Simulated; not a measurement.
K2NaBiCl6 in space group Fm-3m (No. 225; K on 8c, Na on 4b, Bi on 4a, Cl on 24e) at seven volumes, plane-wave PAW LDA, atoms relaxed at each in a fixed cubic cell. One row is withheld.

```json
[
 {"V (Å³/atom)": "26.015", "P (GPa)": "3.11"},
 {"V (Å³/atom)": "26.873", "P (GPa)": "1.86"},
 {"V (Å³/atom)": "27.731", "P (GPa)": "0.84"},
 {"V (Å³/atom)": "28.588", "P (GPa)": "0.00"},
 {"V (Å³/atom)": "29.446", "P (GPa)": "-0.69"},
 {"V (Å³/atom)": "30.304", "P (GPa)": "?"},
 {"V (Å³/atom)": "31.161", "P (GPa)": "-1.72"}
]
```

**Question.** Fit the shown pressures and predict the withheld one.

**Answer.** P = (3/2)B₀(x^(7/2) − x^(5/2))[1 + (3/4)(B′ − 4)(x − 1)] with x = (V₀/V)^(2/3). Least squares on the six rows gives V₀ = 28.587 Å³/atom, B₀ = 25.4 GPa, B′ = 5.57. At V = 30.304, x = 0.9619 and P = -1.26 GPa. The run itself gave -1.26 GPa.

The first step of the workflow began from a Materials Project structure, measured or hypothetical; the Crystallography Open Database copy checked does not list it. Whether it is the stable phase at ambient conditions was not checked. The LDA relaxation kept the symmetry of its start. At this level the phase is dynamically unstable (imaginary phonons). Scalar-relativistic: spin–orbit coupling is off unless named, which matters more the heavier the elements.

Potentials: the later of the program's two PAW sets.
